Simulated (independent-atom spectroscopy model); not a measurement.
Calculated for a thin film: kinematic factor at the mean atomic weight, Rutherford cross section in the laboratory frame with L'Ecuyer screening, area = atoms × cross section. Energy loss, isotope splitting and nuclear resonances are left out, resolution is ideal, and atoms about as light as the ion give no peak. Conditions: 2 MeV ⁴He ions, scattering angle 120°.

Q: Which composition gives this spectrum?

```csv
energy (keV),relative intensity
1612,31.0
1704,100.0
```

In this model the signal per atom, relative to the largest, is 0.620 for the peak at 1612, 1.00 for the peak at 1704.

A. Fe₂As
B. Fe₁₂As₅
C. FeAs
D. FeAs₂

A: D. Assignments: 1612 Fe, 1704 As. Intensity over signal per atom gives Fe 31.0/0.620 ≈ 50, As 100.0/1.00 ≈ 100, in the ratio 1 : 2.
